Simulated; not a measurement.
NiO: computed property card

NiO:
```yaml
crystal:
  lattice:
    - [1.46148, 0.84379, 4.72487]
    - [-1.46148, 0.84379, 4.72487]
    - [0.00000, -1.68758, 4.72487]
  atoms:
    - { symbol: O, position: [0.25000, 0.25000, 0.25000] }
    - { symbol: Ni, position: [0.00000, 0.00000, 0.00000] }
    - { symbol: O, position: [0.75000, 0.75000, 0.75000] }
    - { symbol: Ni, position: [0.50000, 0.50000, 0.50000] }
```
The run is spin-polarised; directions of the spins, atom by atom: 0 ↑ 0 ↓.

Space group R-3m (No. 166), nearly rock salt; conventional cell a = b = 2.923 Å, c = 7.087 Å, α = β = 90.00°, γ = 120.00°.

Method: PBEsol (plane waves, PAW). The cell and atoms are relaxed at this level. Other levels are named where they apply.

Cell and energy:

* **Volume per atom**: 8.74 Å³
* **Density**: 7.10 g/cm³
* **Formation energy from the elements (no fitted shifts)**: -0.61 eV/atom

Electronic structure:

- Band gap: 0.72 eV (indirect)
- Valence-band maximum: off the standard path, at k = (0.141, 0.328, 0.328) in fractions of the reciprocal vectors
- Conduction-band minimum: off the standard path, at k = (0.258, 0.258, 0.479) in fractions of the reciprocal vectors
- Direct gap at the conduction-band minimum: 0.95 eV
- Electron effective mass: 0.90 mₑ (isotropic)
- Hole effective mass: 0.47, 0.93, 7.5 mₑ (principal values)

Magnetism:

* **Magnetic order**: antiferromagnetic
* **Net moment**: 0.00 μB per atom

Mechanics:

* **Bulk modulus (Birch–Murnaghan fit)**: 223 GPa
* **Pressure derivative B′**: 4.5
* **Mechanical stability**: stable (all eigenvalues of C positive)
* **Hill bulk and shear moduli**: 223 and 76.1 GPa
* **Young's modulus**: 205 GPa
* **Poisson's ratio**: 0.35
* **Debye temperature from the elastic constants**: 532 K

Dielectric response:

* **Electronic dielectric constant ε∞ (DFPT)**: 22.1 (xx = yy), 22.8 (zz)
* **Born charges (a third of the trace)**: O -2.31, Ni +2.31 e

The cell lies within 0.08 Å of space group Fm-3m (rock salt), so the lower symmetry may be a remainder of the relaxation or due to the spin order. The PBEsol relaxation kept the symmetry of its start, as lowered by the spin order. The final state is antiferromagnetic, chosen from 3 collinear starts compared on coarse meshes (ties went to the first, and starts can fall back to one state), not a proven ground state. Textbook magnetic order: antiferromagnetic. No Hubbard U is applied. Point labels and valley counts follow the cell and symmetry of the run, lower than the named group. The references are the lowest solids computed at this level, not always the standard phases (solids in place of the gases).

Potentials: the later of the program's two PAW sets.
